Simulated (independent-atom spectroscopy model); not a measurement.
Calculated for a thin film: kinematic factor at the mean atomic weight, Rutherford cross section in the laboratory frame with L'Ecuyer screening, area = atoms × cross section. Energy loss, isotope splitting and nuclear resonances are left out, resolution is ideal, and atoms about as light as the ion give no peak. Conditions: 1.5 MeV ⁴He ions, scattering angle 160°.

Problem. Which composition gives this spectrum?

| energy (keV) | relative intensity |
| --- | --- |
| 1152 | 57.1 |
| 1200 | 50.2 |
| 1353 | 100.0 |

In this model the signal per atom, relative to the largest, is 0.190 for the peak at 1152, 0.251 for the peak at 1200, 1.00 for the peak at 1353.

A. Sm₈Ga₃Co
B. Sm₄Ga₁₆Co₃
C. SmGa₅Co
D. SmGa₂Co₃

Solution. D. Assignments: 1152 Co, 1200 Ga, 1353 Sm. Intensity over signal per atom gives Co 57.1/0.190 ≈ 300, Ga 50.2/0.251 ≈ 200, Sm 100.0/1.00 ≈ 100, in the ratio 3 : 2 : 1.
